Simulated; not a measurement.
Input:

NbNO:
```yaml
crystal:
  lattice:
    - [5.19377, 0.00000, 0.00000]
    - [0.00000, 4.90062, 0.00000]
    - [0.00000, 0.00000, 5.02013]
  atoms:
    - { symbol: Nb, position: [0.02371, 0.28267, 0.24180] }
    - { symbol: Nb, position: [0.97629, 0.71733, 0.74180] }
    - { symbol: Nb, position: [0.52371, 0.71733, 0.24180] }
    - { symbol: Nb, position: [0.47629, 0.28267, 0.74180] }
    - { symbol: O, position: [0.37645, 0.06092, 0.11788] }
    - { symbol: O, position: [0.62355, 0.93908, 0.61788] }
    - { symbol: O, position: [0.87645, 0.93908, 0.11788] }
    - { symbol: O, position: [0.12355, 0.06092, 0.61788] }
    - { symbol: N, position: [0.22522, 0.53263, 0.99632] }
    - { symbol: N, position: [0.77478, 0.46737, 0.49632] }
    - { symbol: N, position: [0.72522, 0.46737, 0.99632] }
    - { symbol: N, position: [0.27478, 0.53263, 0.49632] }
```

This is the PBE-relaxed structure. Cartesian axes are those of the cell as given.

Q: All from PBE in a plane-wave PAW code, unless another level is named. Predict the formation energy from the elements (no fitted shifts).

A: -1.66 eV/atom.

Q: And the band gap?

A: 1.31 eV (direct).

Q: Next, the electron effective mass?

A: 0.42, 0.95, 0.95 mₑ (principal values).

Q: What about the valence-band maximum?

A: at Y (k = 0.000, 0.500, 0.000 in fractions of the reciprocal vectors).

Space group Pca2_1. The start of the workflow was typed in or built on a structure type; neither database checked (COD, Materials Project) lists it. COD files the formula under space group No. 14. Its standing as an ambient phase is unchecked. The PBE relaxation kept the symmetry of its start; whether a distortion lowers the energy is not shown. The workflow began spin-polarised and lost its moments. The references are the lowest solids computed at this level, not always the standard phases (solids in place of the gases). Scalar-relativistic: spin–orbit coupling is off unless named, which matters more the heavier the elements.

Potentials: the earlier of the program's two PAW sets.
